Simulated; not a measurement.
Question: Each is relaxed and computed with an electronic-structure code at the r²SCAN level (PAW). Which is the only one with a gap?
(A) OsCl4, Cmmm (Os on 2a, Cl on 4g, Cl on 4j)
(B) LaSi3Os, I4mm (La on 2a, Si on 2a, Si on 4b, Os on 2a)
(C) CeSi2Os2, I4/mmm (Ce on 2a, Si on 4e, Os on 4d)
(D) SrP2Os2, I4/mmm (Sr on 2a, P on 4e, Os on 4d)

Answer: A, OsCl4, Cmmm (Os on 2a, Cl on 4g, Cl on 4j). OsCl4: gap 0.94 eV (indirect); CeSi2Os2: metal; SrP2Os2: metal; LaSi3Os: metal. Caveat: open 4f shells can settle in a state that is not the lowest. Spin orders computed, not proven ground states: OsCl4, Cmmm (Os on 2a, Cl on 4g, Cl on 4j) ferromagnetic; CeSi2Os2, I4/mmm (Ce on 2a, Si on 4e, Os on 4d) ferromagnetic. Standing as an ambient phase not checked: OsCl4, Cmmm (Os on 2a, Cl on 4g, Cl on 4j); CeSi2Os2, I4/mmm (Ce on 2a, Si on 4e, Os on 4d); SrP2Os2, I4/mmm (Sr on 2a, P on 4e, Os on 4d); LaSi3Os, I4mm (La on 2a, Si on 2a, Si on 4b, Os on 2a). Weakly bound layers, chains or molecules computed without a dispersion correction, so cells and soft constants are ill determined: OsCl4, Cmmm (Os on 2a, Cl on 4g, Cl on 4j). All cells were relaxed under the symmetry of their starts (and spin orders); stability against distortions was not tested throughout. Rows with no word on spin ran without spin polarisation. No Hubbard U is applied. Spin–orbit coupling is left out wherever it is not named.

Potentials: the later of the program's two PAW sets.
